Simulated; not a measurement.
NiO2: collinear spin orders tried at one geometry (relaxed with PBE), each a single point on a coarse k-mesh and not all checked for lower states; arrows give the direction of each atom's starting spin (0: none). In both runs O atoms also end with moments.

A (↑ 0 0):
```yaml
crystal:
  lattice:
    - [3.50357, 0.00000, 0.00000]
    - [0.00000, 3.50357, 0.00000]
    - [0.00000, 0.00000, 26.00000]
  atoms:
    - { symbol: Ni, position: [0.00000, 0.00000, 0.50000] }
    - { symbol: O, position: [0.50000, 0.00000, 0.50000] }
    - { symbol: O, position: [0.00000, 0.50000, 0.50000] }
```

B (↑ 0 0 ↓ 0 0):
```yaml
crystal:
  lattice:
    - [3.50357, 0.00000, 0.00000]
    - [0.00000, 7.00713, 0.00000]
    - [0.00000, 0.00000, 26.00000]
  atoms:
    - { symbol: Ni, position: [0.00000, 0.00000, 0.50000] }
    - { symbol: O, position: [0.00000, 0.25000, 0.50000] }
    - { symbol: O, position: [0.50000, 0.00000, 0.50000] }
    - { symbol: Ni, position: [0.00000, 0.50000, 0.50000] }
    - { symbol: O, position: [0.00000, 0.75000, 0.50000] }
    - { symbol: O, position: [0.50000, 0.50000, 0.50000] }
```

### Question
Rank these by energy (lowest first), as the unnamed program at the PBE level (PAW) gives it.

### Answer
A (0 meV/atom), B (61 meV/atom)

Space group P4/mmm (flat square MX2-type). The layer was typed in or built on a layer type; whether it exists free-standing was not checked. It is flat by the symmetry kept. Symmetry was held in the PBE relaxation; whether a distortion lowers the energy is not shown. The runs shown start from the spins given; the last run of the workflow is ferromagnetic, chosen from 4 collinear starts compared on coarse meshes, two of which lost their moments and aren't listed (ties went to the first, and starts can fall back to one state), not a proven ground state. No Hubbard U is applied.

Potentials: the later of the program's two PAW sets.
